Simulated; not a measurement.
Relaxed FeS2 (marcasite type, space group Pnnm):

```
CELL_PARAMETERS angstrom
      4.36748     0.00000     0.00000
      0.00000     5.33315     0.00000
      0.00000     0.00000     3.34441
ATOMIC_POSITIONS crystal
  Fe 0.50000 0.50000 0.50000
  Fe 0.00000 0.00000 0.00000
  S  0.70718 0.87443 0.50000
  S  0.20718 0.62557 0.00000
  S  0.79282 0.37443 0.00000
  S  0.29282 0.12557 0.50000
```

Scan: atom 3 (S, nearest neighbour Fe at 2.192 Å; its periodic images, 3.3 Å or more away, move with it) is displaced along Cartesian x, direction (1.000, 0.000, 0.000) in Cartesian axes, by s. The other atoms stay.

All values below come from PBEsol (plane waves to 420 eV, PAW, scalar-relativistic). k mesh 6×5×8 (Γ-centred), Fermi-Dirac smearing 0.05 eV. Energies are smeared free energies. As the smearing reaches across the gap at some points, energies and forces of such displacements shift with the k mesh and the smearing. FeS2 is run without spin polarisation. FeS2 was relaxed with its symmetry unable to fall. Relaxed FeS2 has the space group of a phase filed in the COD or a table of measured cells, and wasn't matched to it further. The zero of ΔE is the undisplaced structure. The last digit holds for this mesh only.

```tsv
s (Å)	ΔE (meV/cell)
-0.660	3466.1
-0.528	2144.7
-0.396	1174.0
-0.264	512.4
-0.132	126.9
0.000	0.0
0.132	127.4
0.264	507.0
0.396	1126.9
0.528	1953.8
0.660	withheld
```

### Question
Fit a polynomial form (powers 2, 3, 4) to the given rows and predict ΔE at s = 0.660.

### Answer
Least squares on the 10 given rows: ΔE = (7164)·s² + (-640.4)·s³ + (814.3)·s⁴, in meV/cell with s in Å; root-mean-square residual 10.90 meV/cell. At 0.660 the fit gives 3091.0 meV/cell; the calculation gives 2927.7 meV/cell, so the extrapolation is off by 163.3 (+5.6 %). The quadratic term alone would give 3120.6 meV/cell.

(For displaced atoms, the force is minus the slope of the energy, and its curvature is a force constant, which sets phonon frequencies.)
